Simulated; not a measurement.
Relaxed Cu$_{3}$Au (Cu3Au type):

```xyz
4
Lattice="3.7805 0.0000 0.0000 0.0000 3.7805 0.0000 0.0000 0.0000 3.7805" Properties=species:S:1:pos:R:3 pbc="T T T"
Cu     0.0000     1.8903     1.8903
Cu     1.8903     1.8903     0.0000
Cu     1.8903     0.0000     1.8903
Au     0.0000     0.0000     0.0000
```

Calculation: PBE (plane waves to 420 eV, PAW, scalar-relativistic). k mesh 10×10×10 (Γ-centred), Fermi-Dirac smearing 0.05 eV. With partly filled bands, energies and forces of such displacements shift with the k mesh and the smearing. Cu3Au is run without spin polarisation. Cu3Au was relaxed with its symmetry unable to fall. Spin-orbit coupling is left out, though Au is heavy.

One atom of the cell was then moved (with its periodic images), all else fixed, and the forces (eV/Å) came out as:

```
atom      Fx      Fy     Fz
----  ------  ------  -----
Cu1    0.274   0.493  0.000
Cu2   -0.150   0.017  0.000
Cu3   -0.158  -0.158  0.000
Au4    0.033  -0.352  0.000
```

**Question.** Which atom was moved, and by which vector (Å)?

**Answer.** Cu1, by (-0.08, -0.08, 0.00), 0.11 Å in all.

(A displaced cell: forces are minus the slopes of the energy, force constants its curvatures, and phonons follow from these.)
